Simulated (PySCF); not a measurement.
## Data sheet of BBr2 (SMILES Br[B]Br, multiplicity 2)

```csv
quantity,value,level,conditions
dipole moment,0.47 D,"PBE/def2-TZVPD, PySCF",[1]
dipole moment,0.36 D,"PBE0/def2-TZVPD, PySCF",[1]
dipole moment,0.34 D,"ωB97X/def2-TZVPD, PySCF",[1]
mean static polarisability,63.5 bohr³,"PBE/def2-TZVPD, PySCF",[1]
mean static polarisability,60.3 bohr³,"PBE0/def2-TZVPD, PySCF",[1]
mean static polarisability,59.4 bohr³,"ωB97X/def2-TZVPD, PySCF",[1]
```

[1] gas phase, geometry B3LYP-D3(BJ)/def2-TZVP.

Read each number with its level of theory.
